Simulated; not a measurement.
# Moment against volume in EuSn (Cmcm)

```
Eu Sn
1.0
     2.46528   -5.92102    0.00000
     2.46528    5.92102    0.00000
     0.00000    0.00000    4.45639
Eu Sn
2 2
Direct
  0.86477 0.13523 0.25000
  0.13523 0.86477 0.75000
  0.41906 0.58094 0.75000
  0.58094 0.41906 0.25000
```

The reference geometry is a structure from the Materials Project; nothing is relaxed.

The runs share LDA, 7×7×7 k mesh, Fermi–Dirac smearing of 0.1 eV. PAW means the program on its default frozen-core files; LAPW is all-electron LAPW. Site moments are integrated in spheres about the atoms, whose radii differ between the methods. Start moments of the first PAW run (μB): Eu1 7, Eu2 7.

The cell shown is scaled evenly to other volumes, and every spin-polarised run starts from the same moments.

The search for lower states is left at its default.

```
V/V₀  Å³/atom  M PAW (μB/cell)  M LAPW (μB/cell)  largest site moment, PAW (μB)  P PAW (GPa)  P LAPW (GPa)  F − F(unpolarised), PAW (meV/atom)
0.66    21.47            14.00                 –                           6.60         32.3             –                                   ?
0.74    24.07            14.04                 –                           6.67         15.9             –                                   ?
 0.8    26.02            14.07             14.08                           6.71          8.1           8.2                               -3087
0.86    27.97            14.09                 –                           6.74          2.7             –                               -3134
0.92    29.92            14.12                 –                           6.78         -0.9             –                               -3175
0.96    31.22            14.13                 –                           6.80         -2.7             –                               -3198
   1    32.52            14.14             14.14                           6.82         -4.1          -4.0                                   ?
1.04    33.83            14.14             14.15                           6.83         -5.2          -5.1                               -3239
 1.1    35.78            14.15             14.15                           6.86         -6.3          -6.3                               -3265
1.25    40.66            14.16                 –                           6.91         -7.7             –                               -3318
```

**Question.** Fill in "F − F(unpolarised), PAW (meV/atom)" for the row "1".

**Answer.** -3220.

**Question.** Give the missing entry: row "0.66", column "F − F(unpolarised), PAW (meV/atom)".

**Answer.** -2931.

**Question.** Give the missing entry: row "0.74", column "F − F(unpolarised), PAW (meV/atom)".

**Answer.** -3029.

The moments survive down to the smallest volume, V/V₀ = 0.66 at 32 GPa, where the largest is 6.60 μB.

**Question.** Fit a third-order Birch–Murnaghan equation to the PAW pressures of the magnetic runs between 0.85 and 1.11 V₀. What are the zero-pressure volume and bulk modulus?

**Answer.** V = 29.35 Å³/atom (0.902 V₀), B = 51 GPa, B′ = 4.7, with a worst miss of 0.01 GPa. Cell shape and inner coordinates are held, so these aren't the relaxed crystal's values unless symmetry fixes them.

The PAW files were made with PBE; the program remakes their cores once for the run's functional and then keeps them frozen. Without U a semilocal functional puts the f levels too near the Fermi level, which can change moments and the order of magnetic states; site and cell moments are spin moments. Under strong compression frozen cores are worth checking against an all-electron run. Spin–orbit coupling is left out although heavy atoms are present. With open f shells a run can end in a state that isn't the lowest. These are results for the start and cell typed. The real compound can order otherwise, in a larger cell, or not at all, since semilocal functionals without spin fluctuations often overstate magnetism; near a collapse of the moment, mesh and smearing move it by tens of per cent.

Cost: 24 timed runs behind this (inputs of 4 atoms) took 3.8 to 79 s of wall time each (median 15 s), on 2 threads of Arm Neoverse V2 or Intel Xeon 6975P-C (Granite Rapids). Launch command: `dft run input.yaml --threads 2 --pin off --max-ram 6144MiB --backend cpu --events-out ev --progress --plain --runs-dir out`. The hosts were shared, and the program was a development build.
